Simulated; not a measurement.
## ZnO2 and its competing phases

Computed with DFT PBE, scalar-relativistic, plane waves, PAW. Settings: cutoff 420 eV, Γ-centred meshes spaced at most about 0.3 Å⁻¹ (2π included), Gaussian smearing. No spin polarisation.

The zero of energy is the elements' standard structures at the same level (O₂ as a molecule); no fitted shifts are applied.

Temperature and zero-point effects are left out. No dispersion correction is applied, so the spacing and binding between layers, chains or molecules are poorly described (ZnO2 Immm).

The competitors are the elements and 2 reference phases of this chemical system (from databases or known types: Zn5O12, ZnO), relaxed at the same level; other known phases may be missing.

The candidate was reached from: LaC2 type (Immm).

```
Zn O
1.0
    -1.63962    1.94058    2.53893
     1.63962   -1.94058    2.53893
     1.63962    1.94058   -2.53893
Zn O
1 2
Direct
  0.00000 0.00000 0.00000
  0.69045 0.50000 0.19045
  0.30955 0.50000 0.80955
```

Question: Is it stable, and against what?

Answer: Not stable. Its formation energy is -0.471 eV/atom. The lowest competing mixture at this composition is this:

| phase | space group | source | share of atoms | ΔE_f (eV/atom) |
| --- | --- | --- | --- | --- |
| O₂ gas | - | element | 0.3333 | 0.000 |
| ZnO | P6_3mc (No. 186) | COD | 0.6667 | -1.424 |

The mixture lies at -0.949 eV/atom, and the candidate lies 0.48 eV/atom above it. The candidate matches no cell in the subsets of the Crystallography Open Database and the Materials Project at hand. Such a cell could exist only far from equilibrium. It holds O–O pairs (shortest 1.48 Å, as in peroxide).
